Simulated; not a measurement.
### Question
Ge (β-Sn type, space group No. 141) is relaxed with the unnamed program at the LDA level (PAW). What lattice parameters of the conventional cell result?

### Answer
a = 5.070 Å, c = 2.784 Å.

These are the values of the symmetrised cell.

### Question
Is it a metal or does it have a gap at this level?

### Answer
No gap at this level.

Space group I4_1/amd (β-Sn type). This is a known high-pressure phase of the composition, computed here at zero pressure and temperature. Symmetry was held in the LDA relaxation; of distortions, only those at the zone centre were tested. Spin–orbit coupling is left out wherever it is not named.

Potentials: the later of the program's two PAW sets.
